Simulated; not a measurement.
Starting cell, RuP₂ (space group Pnnm):

```
CELL_PARAMETERS angstrom
     10.15369     0.00000     0.00000
      5.07684     5.83876     0.00000
      0.00000     0.00000     2.85013
ATOMIC_POSITIONS crystal
  P  0.73270 0.87187 0.50000
  P  0.23270 0.87187 0.50000
  P  0.26730 0.12813 0.50000
  P  0.76730 0.12813 0.50000
  P  0.10457 0.62813 0.00000
  P  0.60457 0.62813 0.00000
  P  0.89543 0.37187 0.00000
  P  0.39543 0.37187 0.00000
  Ru 0.00000 0.50000 0.50000
  Ru 0.50000 0.50000 0.50000
  Ru 0.00000 0.00000 0.00000
  Ru 0.50000 0.00000 0.00000
```

A phonon eigenvector at S = (0.5, 0.5, 0.0) is frozen into this cell: atom i moves by Q times the vector below, so Q is the largest atomic displacement, in Å. The cell is held. It is one choice among 2 degenerate patterns. (q is in reciprocal vectors of the primitive cell; the cell shown is doubled to hold the pattern.)

```tsv
atom	x	y	z
P1	-0.153	-0.139	0.000
P2	0.153	0.139	0.000
P3	0.153	0.139	0.000
P4	-0.153	-0.139	0.000
P5	-0.734	-0.680	0.000
P6	0.734	0.680	0.000
P7	0.734	0.680	0.000
P8	-0.734	-0.680	0.000
```

Atoms not listed stay in place.

These are LDA (plane waves to 420 eV, PAW, scalar-relativistic) values and carry that method's errors. k mesh 6×6×12 (Γ-centred), Fermi-Dirac smearing 0.05 eV. The energy includes the smearing's −TS. As the smearing reaches across the gap at some points, energies and forces of such displacements shift with the k mesh and the smearing. RuP2 is run without spin polarisation. RuP2 was relaxed with its symmetry unable to fall. The zero of ΔE is the undisplaced structure. The last digit holds for this mesh only.

```tsv
Q (Å)	ΔE (meV/cell)
-0.2800	4081.5
-0.2333	2810.4
-0.1867	1784.6
-0.1400	withheld
-0.0933	440.9
-0.0467	109.9
0.0000	0.0
0.0467	109.9
0.0933	440.9
0.1400	withheld
0.1867	1784.6
0.2333	2810.4
0.2800	4081.5
```

Problem. Fit an even polynomial form (powers 2, 4, 6) to the given rows and predict ΔE at Q = -0.1400.

Solution. Least squares on the 11 given rows: ΔE = (50350)·Q² + (27320)·Q⁴ + (-69550)·Q⁶, in meV/cell with Q in Å; root-mean-square residual 0.42 meV/cell. At -0.1400 the fit gives 996.8 meV/cell; the calculation gives 997.1 meV/cell, so the interpolation is off by -0.3 (-0.0 %). The quadratic term alone would give 986.9 meV/cell.

(For displaced atoms, the force is minus the slope of the energy, and its curvature is a force constant, which sets phonon frequencies.)
